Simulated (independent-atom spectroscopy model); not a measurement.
# BaTiP₂O₈: ion backscattering

Material: BaTiP₂O₈, density 3.648 g/cm³ (from a DFT-relaxed cell). Calculated for a thin film: kinematic factor at the mean atomic weight, Rutherford cross section in the laboratory frame with L'Ecuyer screening, area = atoms × cross section. Energy loss, isotope splitting and nuclear resonances are left out, resolution is ideal, and atoms about as light as the ion give no peak.

Conditions: 1.5 MeV ⁴He ions, scattering angle 150°.

| energy (keV) | assignment | relative intensity | kinematic factor | cross section (b/sr) |
| --- | --- | --- | --- | --- |
| 577 | O | 14.8 | 0.3848 | 0.151 |
| 923 | P | 14.1 | 0.6156 | 0.577 |
| 1097 | Ti | 15.4 | 0.7314 | 1.26 |
| 1345 | Ba | 100.0 | 0.8969 | 8.17 |

**Question.** How do the shares of the listed intensity compare with the atomic fractions?

**Answer.** Ba: 69.3 % of the intensity, 8.3 % of the atoms; Ti: 10.7 % of the intensity, 8.3 % of the atoms; O: 10.3 % of the intensity, 66.7 % of the atoms; P: 9.8 % of the intensity, 16.7 % of the atoms. The Rutherford cross section grows roughly as Z².
